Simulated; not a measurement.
According to LDA (plane waves, PAW), PbI$_{2}$ in the trigonal phase (R-3m; Pearson symbol hR9) relaxes to a = 4.465 Å, c = 61.301 Å. Pb on 6c has 6 nearest neighbours from 3.18 Å (octahedral); Pb on 3a has 6 nearest neighbours from 3.18 Å (octahedral); I on 6c has 3 nearest neighbours from 3.18 Å (trigonal pyramidal); I on 6c has 3 nearest neighbours from 3.18 Å (trigonal pyramidal). Against the elements it lies at -0.58 eV/atom, with no fitted shifts.

It is gapped at this level: 1.92 eV (direct). The valence maximum lies at T and the conduction minimum at T. Electrons at the band edge weigh 0.21, 0.21, 0.96 mₑ (principal values). The hole mass is 0.47, 0.57, 0.57 mₑ (principal values).

The first step of the workflow began from a Materials Project structure, measured or hypothetical; the Crystallography Open Database files this formula in space group No. 166, but the cells were not matched. It is not the phase usual at ambient conditions (space group No. 164). Symmetry was held in the LDA relaxation; whether a distortion lowers the energy is not shown. A crystal of weakly bound layers computed without a dispersion correction: the cell and the soft elastic constants depend strongly on that. The references are the lowest solids computed at this level, not always the standard phases. Scalar-relativistic: spin–orbit coupling is off unless named, which matters more the heavier the elements.

Potentials: the later of the program's two PAW sets.
